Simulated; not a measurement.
Input file for the program:

Input:
```yaml
crystal:
  lattice:
    - [0.0, 2.7552208864, 2.7552208864]
    - [2.7552208864, 0.0, 2.7552208864]
    - [2.7552208864, 2.7552208864, 0.0]
  atoms:
    - { symbol: Ca, position: [0.0, 0.0, 0.0] }
    - { symbol: F, position: [0.25, 0.25, 0.25] }
    - { symbol: F, position: [0.75, 0.75, 0.75] }
kpoints:
  mp_grid: { grid: [9, 9, 9] }
basis: { xc_grid: 2 }
hamiltonian:
  xc: pbe
  pseudopotentials: { kind: paw }
scf:
  occupations: { method: gaussian, width: 0.01 }
relax:
  f_tol: 0.01
  max_steps: 60
  cell: { stress_tol: 0.015 }
output: { eigenvalues: true }
```

Output (shortened):

```
Pseudopotential: Ca, paw, valence charge 10
Pseudopotential: F, paw, valence charge 7
Functional definition: PBE
Crystal: 3 atoms, lattice volume = 41.831 Å³
Basis set: ecut = 420 eV, 869 PW (Γ), exchange–correlation on 54×54×54 points (8 copies of the dense FFT grid, shifted against one another)
Bands: 16, of which v1, the nominal top of the filled ones, is band 12 counted from 1 (11 counted from 0)
Symmetry: 48 space group operations
Space group: Fm-3m (ITA 225), of the structure as read, at distance tolerance 3.5e-5 Å
k-points: 35 of 729
SCF iter   1: F=—  HF=-3439.810853 eV  |F-HF|=—  |Δ(HF+E_count)|=         —  Δρ=7.85e-4  dr2=1.54e-4  ethr=1.77e-3  ⟨swp⟩=6.9  Hψ=3521  notcnv=0
preconditioner: auto → none
SCF iter   2: F=—  HF=-3439.811200 eV  |F-HF|=—  |Δ(HF+E_count)|=   3.47e-4  Δρ=1.12e-3  dr2=3.91e-4  ethr=6.44e-7  ⟨swp⟩=2.3  Hψ=1423  notcnv=0
SCF iter   3: F=—  HF=-3439.811131 eV  |F-HF|=—  |Δ(HF+E_count)|=   6.89e-5  Δρ=4.37e-4  dr2=6.66e-5  ethr=6.44e-7  ⟨swp⟩=2.0  Hψ=881  notcnv=0
SCF iter   4: F=—  HF=-3439.810843 eV  |F-HF|=—  |Δ(HF+E_count)|=   2.88e-4  Δρ=7.16e-5  dr2=1.25e-6  ethr=2.77e-7  ⟨swp⟩=2.0  Hψ=1015  notcnv=0
iter 5 did not close the SCF: its close was put off for the readings that it lacked (scf_convergence_deferred on its scf_iter line)
SCF iter   5: F=-3439.810846 eV  HF=-3439.810847 eV  |F-HF|=8.17e-9  |Δ(HF+E_count)|=   3.17e-6  Δρ=1.65e-5  dr2=6.23e-8  ethr=5.22e-9  ⟨swp⟩=2.0  Hψ=977  notcnv=0
SCF iter   6: F=-3439.810847 eV  HF=-3439.810847 eV  |F-HF|=1.05e-9  |Δ(HF+E_count)|=   2.15e-8  Δρ=3.84e-6  dr2=4.52e-9  ethr=2.59e-10  ⟨swp⟩=2.0  Hψ=1903  notcnv=0
SCF 1 converged in 6 iterations: F = -3439.810847 eV  dr2 = 4.52e-9
relax step   1: F+E_penalty+E_count = -3439.81084653 eV  Δ(F+E_penalty+E_count) = +0.000e0 eV  max|allowed force component| = 6.553e-18 eV/Å  Δτ_max = 0.0000 Å  P = +0.023 GPa  Ω = 41.831 Å³  (6 SCF iters, dr2 threshold 1.00e-7 eV, accepted)
Crystal: 3 atoms, lattice volume = 41.842 Å³
iter 1 solved again at ethr=9.60e-10 eV; its pass at ethr=3.10e-3 eV (dr2=2.30e-7 eV) is discarded
SCF iter   1: F=—  HF=-3439.811128 eV  |F-HF|=—  |Δ(HF+E_count)|=         —  Δρ=2.10e-5  dr2=2.37e-7  ethr=9.60e-10  ⟨swp⟩=2.0  Hψ=3324  notcnv=0
preconditioner: auto → none
SCF iter   2: F=—  HF=-3439.810811 eV  |F-HF|=—  |Δ(HF+E_count)|=   3.18e-4  Δρ=1.27e-5  dr2=4.39e-8  ethr=9.60e-10  ⟨swp⟩=2.0  Hψ=980  notcnv=0
SCF iter   3: F=—  HF=-3439.810811 eV  |F-HF|=—  |Δ(HF+E_count)|=   1.09e-9  Δρ=4.66e-6  dr2=5.99e-9  ethr=1.83e-10  ⟨swp⟩=2.0  Hψ=933  notcnv=0
SCF iter   4: F=-3439.810811 eV  HF=-3439.810811 eV  |F-HF|=1.48e-10  |Δ(HF+E_count)|=   3.69e-9  Δρ=1.66e-6  dr2=7.43e-10  ethr=5.70e-12  ⟨swp⟩=4.3  Hψ=1938  notcnv=0
SCF 2 converged in 4 iterations: F = -3439.810811 eV  dr2 = 7.43e-10
relax step   2: F+E_penalty+E_count = -3439.81081057 eV  Δ(F+E_penalty+E_count) = +3.596e-5 eV  max|allowed force component| = 2.930e-17 eV/Å  Δτ_max = 0.0000 Å  P = +0.002 GPa  Ω = 41.842 Å³  energy of the carried Pulay correction = -3.680e-5 eV  (4 SCF …
Crystal: 3 atoms, lattice volume = 41.842 Å³
iter 1 solved again at ethr=8.87e-7 eV; its pass at ethr=3.10e-3 eV (dr2=2.13e-4 eV) is discarded
SCF iter   1: F=—  HF=-3439.811176 eV  |F-HF|=—  |Δ(HF+E_count)|=         —  Δρ=1.36e-5  dr2=2.71e-8  ethr=8.87e-7  ⟨swp⟩=2.3  Hψ=4824  notcnv=0
preconditioner: auto → none
SCF iter   2: F=—  HF=-3439.810859 eV  |F-HF|=—  |Δ(HF+E_count)|=   3.17e-4  Δρ=9.23e-6  dr2=1.60e-8  ethr=1.13e-10  ⟨swp⟩=3.5  Hψ=1361  notcnv=0
SCF iter   3: F=—  HF=-3439.810859 eV  |F-HF|=—  |Δ(HF+E_count)|=   1.57e-9  Δρ=4.65e-6  dr2=2.94e-9  ethr=6.65e-11  ⟨swp⟩=2.8  Hψ=1005  notcnv=0
SCF iter   4: F=—  HF=-3439.810859 eV  |F-HF|=—  |Δ(HF+E_count)|=   2.34e-9  Δρ=3.26e-6  dr2=1.31e-9  ethr=1.23e-11  ⟨swp⟩=1.0  Hψ=560  notcnv=0
SCF iter   5: F=—  HF=-3439.810859 eV  |F-HF|=—  |Δ(HF+E_count)|=   2.79e-9  Δρ=2.30e-7  dr2=1.25e-11  ethr=5.46e-12  ⟨swp⟩=2.0  Hψ=980  notcnv=0
SCF iter   6: F=-3439.810859 eV  HF=-3439.810859 eV  |F-HF|=9.09e-13  |Δ(HF+E_count)|=  3.18e-12  Δρ=7.92e-8  dr2=1.00e-12  ethr=1.00e-12  ⟨swp⟩=5.0  Hψ=2084  notcnv=0
SCF 3 converged in 6 iterations: F = -3439.810859 eV  dr2 = 1.00e-12
relax step   3: F+E_penalty+E_count = -3439.81085868 eV  Δ(F+E_penalty+E_count) = -4.811e-5 eV  max|allowed force component| = 2.082e-17 eV/Å  Δτ_max = 0.0000 Å  P = +0.004 GPa  Ω = 41.842 Å³  stress off target by 3.96e-3 GPa  SCF on the basis re-selected at …
basis re-selected at this cell: Δ(F+E_penalty+E_count) = -4.811e-5 eV, ΔP = +0.002 GPa vs the last step
the relaxation is at rest under the 48 symmetry operations that the run kept from its start: a minimum is not shown …
SCF converged after 6 iterations
Free energy (F): -3439.810859 eV
Harris-Foulkes:  -3439.810859 eV  (|F-HF|=9.09e-13)
Internal energy: -3439.810859 eV  (E = F + TS)
E sigma→0 (E₀):  -3439.810859 eV
Fermi energy:    6.635274 eV
--- Per-component energies (eV) ---
  E_band       = -192.969672
  E_kinetic    = 693.065876
  E_local      = -1810.391461  (includes V_loc(G=0)·N_el)
  E_nonlocal   = 210.007933
  E_hartree    = 644.673621
  E_xc         = -298.818782
  E_vxc        = -378.287597  (∫ρ·V_xc dr)
  E_paw        = -1259.457901  (= ΣΔE_a)
  E_vpaw       = -196.715756  (= ΣTr[D̂ρ^β])
  E_aug_tail   = 0.004084  (compensation charges beyond the density's cutoff)
  E_ewald      = -1618.894230
  E_smearing   =  0.000000  (= −TS)
  E_closure    =  0.000000  (closes the sum)
  Σ components = -3439.810859   (vs F -3439.810859, Δ=0.00e0)
  [band-id]    e_kinetic+e_local+e_nonlocal+2·e_hartree+e_vxc+e_vpaw+e_augmentation_tail = -192.969678   (vs E_band -192.969672, Δ=-5.22e-6)
--- Forces (eV/Å), atoms counted from 1 ---
  atom   1  Ca     0.00000000     0.00000000     0.00000000
  atom   2  F      0.00000000     0.00000000     0.00000000
  atom   3  F      0.00000000     0.00000000     0.00000000
  max |Σ_I F_I| component: 2.31e-18 eV/Å
--- Stress (GPa, compression-positive) ---
        0.003958       0.000000       0.000000
        0.000000       0.003958       0.000000
        0.000000       0.000000       0.003958
  P = ⅓ Tr σ = 0.0040 GPa (0.040 kbar)
--- Band table (eV; the first three rows and the last of 35) ---
  k-point 0: bands = ["-33.0910", "-16.7899", "-16.0620", "-14.0287", "-14.0287", "-14.0287", "1.0509", "1.0509", "1.0509", "2.8212", "2.8212", "2.8212", "10.2152", "12.1369", "12.1369", "14.0870"]
  k-point 1: bands = ["-33.0877", "-16.8207", "-16.0906", "-14.0330", "-14.0330", "-13.9763", "1.1044", "1.1044", "1.1465", "2.6810", "2.7669", "2.7669", "10.5307", "12.1607", "12.1607", "13.9714"]
  k-point 2: bands = ["-33.0793", "-16.8794", "-16.1850", "-14.0440", "-14.0440", "-13.8394", "1.2489", "1.2489", "1.3832", "2.3649", "2.6223", "2.6223", "11.2943", "12.2209", "12.2209", "13.7549"]
  k-point 34: bands = ["-33.0539", "-16.8402", "-16.6950", "-14.1176", "-13.7776", "-13.6559", "0.8936", "1.0558", "1.9418", "2.1641", "2.7966", "2.9411", "11.4459", "12.6726", "12.7949", "12.9462"]
--- Relaxed structure (2 steps of the walk, 2 accepted, 1 SCFs on fresh bases) ---
  F+E_penalty+E_count = -3439.81085868 eV   max|allowed force component| = 2.082e-17 eV/Å   (the final SCF, on the basis selected at the relaxed cell)
  cell:  # Å, volume = 41.8417 Å³
    - [0.0, 2.7554543085831056, 2.7554543085831056]
    - [2.7554543085831056, 0.0, 2.7554543085831056]
    - [2.7554543085831056, 2.7554543085831056, 0.0]
  atoms:
    - { symbol: Ca, position: [0.0, 0.0, 0.0] }
    - { symbol: F, position: [0.24999999999999997, 0.24999999999999997, 0.24999999999999997] }
    - { symbol: F, position: [0.7499999999999999, 0.7499999999999999, 0.7499999999999999] }
```

Cost: about 10 core-seconds (a rough figure) on shared cores.

The cell was relaxed with PBE under the symmetry of its start.

Potentials: the later of the program's two PAW sets.

The program is a plane-wave DFT code.
